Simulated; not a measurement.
## How far is this Ga2O3 from the hull?

Computed with DFT PBE, scalar-relativistic, plane waves, PAW. Settings: cutoff 420 eV, Γ-centred meshes spaced at most about 0.3 Å⁻¹ (2π included), Gaussian smearing. No spin polarisation.

Energies over the elements count from the elements' standard structures at the same level (O₂ as a molecule), with no fitted energy shifts.

Temperature and zero-point effects are left out. Weakly bound directions are ill-defined at this level, which has no dispersion term (R-3m), and this can change margins and order among such cells.

The competitors are the elements and 2 reference phases of this chemical system (from databases or known types: Ga2O, Ga2O3), relaxed at the same level; other known phases may be missing.

The candidate was reached from: random cell.

```yaml
crystal:
  lattice:
    - [3.03958, 1.75490, 4.11261]
    - [-3.03958, 1.75490, 4.11261]
    - [0.00000, -3.50980, 4.11261]
  atoms:
    - { symbol: Ga, position: [0.33095, 0.33095, 0.33095] }
    - { symbol: Ga, position: [0.66905, 0.66905, 0.66905] }
    - { symbol: O, position: [0.50000, 0.50000, 0.00000] }
    - { symbol: O, position: [0.00000, 0.50000, 0.50000] }
    - { symbol: O, position: [0.50000, 0.00000, 0.50000] }
```

Problem. Is it stable, and against what?

Solution. Not the lowest form: another structure of the same formula lies lower. Its formation energy is -1.272 eV/atom. The lowest competing phase at this composition is this:

| phase | space group | source | share of atoms | ΔE_f (eV/atom) |
| --- | --- | --- | --- | --- |
| Ga2O3 | C2/m (No. 12) | Materials Project | 1.0000 | -1.823 |

The candidate lies 0.55 eV/atom above this phase. The candidate matches no cell in the subsets of the Crystallography Open Database and the Materials Project at hand. The margin is far too high for a likely synthesis.
